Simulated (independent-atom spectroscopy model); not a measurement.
# X-ray reflectivity of TaN / Au / TiO₂ / NbN / SiC

Model calculation of the specular X-ray reflectivity by Parratt recursion with Névot-Croce roughness and Henke factors; no beam divergence or background; θ is the grazing angle of incidence, not 2θ. Photon energy 8047.8 eV; layers from the top.

```
layer  density (g/cm³)  thickness (nm)  roughness of its top (nm)
  TaN            13.91            40.3                       0.84
   Au            19.13            3.92                       0.21
 TiO₂             4.21            24.3                       0.74
  NbN             8.41            6.11                       0.71
  SiC             3.21       substrate                       0.52
```

(θ (°), log₁₀ R): (0.060, -0.01), (0.070, -0.01), (0.080, -0.01), (0.090, -0.01), (0.100, -0.01), (0.110, -0.02), (0.120, -0.02), (0.130, -0.02), (0.140, -0.02), (0.150, -0.02), (0.160, -0.02), (0.170, -0.03), (0.180, -0.03), (0.190, -0.03), (0.200, -0.03), (0.210, -0.03), (0.220, -0.04), (0.230, -0.04), (0.240, -0.04), (0.250, -0.04), (0.260, -0.05), (0.270, -0.05), (0.280, -0.05), (0.290, -0.05), (0.300, -0.06), (0.310, -0.06), (0.320, -0.06), (0.330, -0.07), (0.340, -0.07), (0.350, -0.08), (0.360, -0.08), (0.370, -0.09), (0.380, -0.09), (0.390, -0.10), (0.400, -0.11), (0.410, -0.12), (0.420, -0.13), (0.430, -0.15), (0.440, -0.17), (0.450, -0.20), (0.460, -0.25), (0.470, -0.32), (0.480, -0.43), (0.490, -0.53), (0.500, -0.64), (0.510, -0.82), (0.520, -0.89), (0.530, -0.80), (0.540, -0.86), (0.550, -1.16), (0.560, -1.50), (0.570, -1.21), (0.580, -1.03), (0.590, -1.07), (0.600, -1.28), (0.610, -1.59), (0.620, -1.91), (0.630, -1.82), (0.640, -1.46), (0.650, -1.25)

The reflectivity stays below one half from 0.47° on. Away from its ends the grid shows 3 minima deeper than 0.02 in log₁₀ R, and log₁₀ R is -1.3 at 0.65°.
